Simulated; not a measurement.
An input:

Input:
```yaml
crystal:
  lattice:
    - [-2.2418721441, 2.2418721441, 3.4052987804]
    - [2.2418721441, -2.2418721441, 3.4052987804]
    - [2.2418721441, 2.2418721441, -3.4052987804]
  atoms:
    - { symbol: B, position: [0.25, 0.75, 0.5] }
    - { symbol: As, position: [0.0, 0.0, 0.0] }
    - { symbol: O, position: [0.1428373733, 0.0251884866, 0.4329927557] }
    - { symbol: O, position: [0.9748115134, 0.4078042691, 0.1176488867] }
    - { symbol: O, position: [0.5921957309, 0.7098446176, 0.5670072443] }
    - { symbol: O, position: [0.2901553824, 0.8571626267, 0.8823511133] }
kpoints:
  mp_grid: { grid: [9, 9, 9] }
hamiltonian:
  xc: r2scan
  pseudopotentials: { paw: { folder: ./paw }, kind: paw }
scf:
  occupations: { method: gaussian, width: 0.01 }
relax:
  f_tol: 0.01
  max_steps: 60
  cell: { stress_tol: 0.03 }
output: { eigenvalues: true }
```

Task: How many symmetry operations and irreducible k-points will the run report?

Result: 4 operations, 105 of 729 k-points.

Task: With a cutoff of 500 eV, how many plane waves at Γ?

Result: 1769.

It took very roughly 80 core-seconds on shared server cores.

Space group I-4. The first step of the workflow began from a Materials Project structure, measured or hypothetical; the Crystallography Open Database files this formula in space group No. 82, but the cells were not matched. Whether it is the stable phase at ambient conditions was not checked. The cell was relaxed with r²SCAN under the symmetry of its start; its stability against distortions is not shown here.

Potentials: the earlier of the program's two PAW sets. The files were generated under PBE; for other functionals the program regenerates the frozen cores, and for LDA and PBEsol the local potential too.

The program is a plane-wave DFT code.
